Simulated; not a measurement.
With DFT-LDA with PAW potentials, MoN in the hexagonal phase (P6_3mc; N on 2b, Mo on 2a, Mo on 6c, N on 6c) relaxes to a = 5.652 Å, c = 5.588 Å. N on 2b has 6 nearest neighbours from 2.15 Å (trigonal prismatic); Mo on 2a has 6 nearest neighbours from 2.11 Å (octahedral); Mo on 6c has 6 nearest neighbours from 2.13 Å (octahedral); N on 6c has 6 nearest neighbours from 2.11 Å (trigonal prismatic). Its formation energy from the elements is -0.78 eV/atom, with no fitted shifts.

Electronic character: metallic (no gap).

An equation-of-state fit gives a bulk modulus of 378 GPa.

The workflow started from an entry of the Crystallography Open Database (COD). Whether it is the stable phase at ambient conditions was not checked. The cell was relaxed with LDA under the symmetry of its start; whether a distortion lowers the energy is not shown. The run is not spin-polarised. The references are the lowest solids computed at this level, not always the standard phases (solids in place of the gases). Scalar-relativistic: spin–orbit coupling is off unless named, which matters more the heavier the elements.

Potentials: the later of the program's two PAW sets.
